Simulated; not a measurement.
**Relaxation: YbSi2Au2**

input.yaml:

```yaml
crystal:
  lattice:
    - [0.0, 4.263135, 0.0]
    - [4.263135, 0.0, 0.0]
    - [2.131567, 2.131567, -4.997026]
  atoms:
    - { symbol: Au, position: [0.75, 0.25, 0.5] }
    - { symbol: Au, position: [0.25, 0.75, 0.5] }
    - { symbol: Yb, position: [0.0, 0.0, 0.0] }
    - { symbol: Si, position: [0.375, 0.375, 0.25] }
    - { symbol: Si, position: [0.625, 0.625, 0.75] }
kpoints:
  mp_grid: { grid: [6, 6, 6], shift: [0, 0, 0] }
magnetization:
  spin_polarized: false
scf:
  occupations: { method: fermi_dirac }
  lower_state_search: "off"
hamiltonian:
  pseudopotentials: { kind: paw }
  xc: pbe
basis:
  ecutwfc: 420
  fft_grid_basis: typed
relax:
  max_steps: 60
  cell: { p_target: 0.0 }
  f_tol: 0.03
output:
  forces: true
  stress: true
  eigenvalues: true
  bader: true
  populations: true
  elf: true
  write_potential: true
  volumetric_format: npy
  dos:
    e_range: [-12, 8]
    de: 0.05
    projected: { site_lists: { Au: [Au], Si: [Si], Yb: [Yb] } }
checkpoint:
  read: saved_state
```

Launch command:

```bash
dft run input.yaml --threads 2 --pin off --max-ram 2560MiB --backend cpu --events-out ev --progress --plain --runs-dir out
```

Origin of the cell: a database entry, scaled a little.

The smearing width isn't typed, so it takes its default of 0.1 eV.

The saved state is a converged single point of the same cell.

Steps («new basis» is an SCF on plane waves selected anew at the same cell):

```tsv
step	ΔF (meV/atom)	max force component (eV/Å)	P (GPa)	volume (Å³)	SCF iterations	step was
1	0.0	2.150	7.13	90.82	8	accepted
2	-63.9	0.449	-0.84	95.93	10	accepted
3	-67.2	0.205	0.27	94.54	7	accepted
4	-68.1	0.001	-0.01	94.74	6	accepted
5	-68.2	0.000	0.00	94.67	6	accepted
6	-68.4	0.000	0.00	94.67	7	new basis
```

Step 1, with forces in eV/Å:

```xyz
5
Lattice="0.000 4.263 0.000 4.263 0.000 0.000 2.132 2.132 -4.997" Properties=species:S:1:pos:R:3:forces:R:3 pbc="T T T" step=1
Au    2.132    4.263   -2.499    0.000    0.000    0.000
Au    4.263    2.132   -2.499    0.000    0.000    0.000
Yb    0.000    0.000    0.000    0.000    0.000    0.000
Si    2.132    2.132   -1.249    0.000    0.000    2.150
Si    4.263    4.263   -3.748    0.000    0.000   -2.150
```

Step 2, with forces in eV/Å:

```xyz
5
Lattice="0.000 4.385 0.000 4.385 0.000 0.000 2.193 2.193 -4.988" Properties=species:S:1:pos:R:3:forces:R:3 pbc="T T T" step=2
Au    2.193    4.385   -2.494    0.000    0.000    0.000
Au    4.385    2.193   -2.494    0.000    0.000    0.000
Yb    0.000    0.000    0.000    0.000    0.000    0.000
Si    2.193    2.193   -1.175    0.000    0.000    0.449
Si    4.385    4.385   -3.813    0.000    0.000   -0.449
```

Step 3, with forces in eV/Å:

```xyz
5
Lattice="0.000 4.351 0.000 4.351 0.000 0.000 2.175 2.175 -4.995" Properties=species:S:1:pos:R:3:forces:R:3 pbc="T T T" step=3
Au    2.175    4.351   -2.497    0.000    0.000    0.000
Au    4.351    2.175   -2.497    0.000    0.000    0.000
Yb    0.000    0.000    0.000    0.000    0.000    0.000
Si    2.175    2.175   -1.138    0.000    0.000   -0.205
Si    4.351    4.351   -3.857    0.000    0.000    0.205
```

Step 6, with forces in eV/Å:

```xyz
5
Lattice="0.000 4.329 0.000 4.329 0.000 0.000 2.165 2.165 -5.050" Properties=species:S:1:pos:R:3:forces:R:3 pbc="T T T" step=6
Au    2.165    4.329   -2.525    0.000    0.000    0.000
Au    4.329    2.165   -2.525    0.000    0.000    0.000
Yb    0.000    0.000    0.000    0.000    0.000    0.000
Si    2.165    2.165   -1.149    0.000    0.000    0.000
Si    4.329    4.329   -3.901    0.000    0.000    0.000
```

| Quantity | Value |
| --- | --- |
| Free energy lowered by | 68.4 meV/atom |
| Volume change | 4.24 % |
| Final pressure | 0.00 GPa |
| Relaxation steps listed | 6 |

Caveats: f shells without a U or exact exchange are poorly placed; no spin polarisation, so a magnetic state may lie lower; no spin-orbit coupling, though heavy elements are present; the database entry stands far from equilibrium and may be faulty; the relaxation held the start's symmetry, so the end may be a saddle point.

The run took 31 s on 2 threads of Intel(R) Xeon(R) 6975P-C (Granite Rapids) (shared host), peak memory 0.5 GiB, from a saved density.
